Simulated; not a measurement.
MoSi2-type CmRu₂

Computed with an electronic-structure code (plane waves, PAW, 420 eV cutoff): PBE+U (U_eff = 4 eV on Cm 5f), scalar-relativistic, collinear spin, 12×12×12 k-mesh, Gaussian smearing of 0.05 eV. The datasets are the program's generated set soft_2.

```
Cm Ru
1.0
    -1.58086    1.58086    5.72069
     1.58086   -1.58086    5.72069
     1.58086    1.58086   -5.72069
Cm Ru
1 2
Direct
  0.00000 0.00000 0.00000
  0.30377 0.30377 0.00000
  0.69623 0.69623 0.00000
```

The structure was built from a prototype; whether the compound forms in it isn't claimed.

Magnetic state: ferromagnetic, site spin moments Cm 7.01; Ru -0.22 μB.

Which orbitals carry the states at the Fermi level, and how many states are there?

Within 0.1 eV of it: Ru 4d 76 %, Cm 6d 15 % (shares among the projected shells; no valence p shell of Ru is among them; no valence p shell of Cm is among them). The density of states at the Fermi level is about 4 states/eV per cell, averaged over 0.3 eV.

Density of states (tetrahedra, averaged over 0.4 eV; states/eV per cell of 3 atoms; energy in eV from the Fermi level; projections on Löwdin-orthogonalised atomic orbitals, summed over sites):

```
    E  total  Ru 4d down  Ru 4d up  Cm 5f up  Cm 5f down  Cm 6d up
-6.45    0.1         0.0       0.0       0.0         0.0       0.0
-6.05    0.2         0.0       0.0       0.0         0.0       0.0
-5.65    1.0         0.0       0.1       0.7         0.0       0.0
-5.25    8.6         0.1       0.4       7.6         0.0       0.1
-4.85   10.4         0.9       0.6       8.3         0.0       0.1
-4.45    3.7         1.2       1.2       0.3         0.0       0.2
-4.05    3.3         1.3       1.1       0.1         0.0       0.2
-3.65    5.1         2.1       1.9       0.1         0.0       0.2
-3.25    5.3         2.2       2.2       0.1         0.0       0.2
-2.85    4.1         1.7       1.6       0.1         0.0       0.2
-2.45    3.7         1.4       1.4       0.1         0.0       0.3
-2.05    3.5         1.5       1.2       0.0         0.0       0.3
-1.65    3.7         1.2       1.5       0.0         0.0       0.4
-1.25    2.8         1.0       0.9       0.0         0.0       0.3
-0.85    3.0         1.3       0.9       0.0         0.0       0.3
-0.45    4.1         1.5       1.5       0.0         0.0       0.4
-0.05    4.1         1.7       1.4       0.0         0.1       0.4
 0.35    3.5         1.3       1.5       0.0         0.0       0.3
 0.75    3.9         1.0       1.7       0.0         0.0       0.5
 1.15    4.5         1.2       1.5       0.0         0.2       0.6
 1.55    2.1         0.3       0.4       0.0         0.2       0.3
 1.95    2.0         0.2       0.3       0.0         0.4       0.3
 2.35    3.9         0.3       0.2       0.0         2.0       0.4
 2.75    6.8         0.2       0.3       0.0         5.0       0.6
 3.15    7.4         0.2       0.2       0.0         6.0       0.4
 3.55    3.5         0.1       0.1       0.0         2.1       0.4
 3.95    2.2         0.2       0.1       0.0         0.6       0.4
```

These numbers lack spin–orbit coupling. The run wasn't fully tested for a lower electronic state. Site moments are of spin, integrated over atomic spheres. The moments were started parallel, and the real magnetic order may be another.

Run time: the run behind this (3 atoms in its input, 2 SCF iterations) took 1.7 min (wall time) on 2 threads (processor not recorded). The program was a development build.
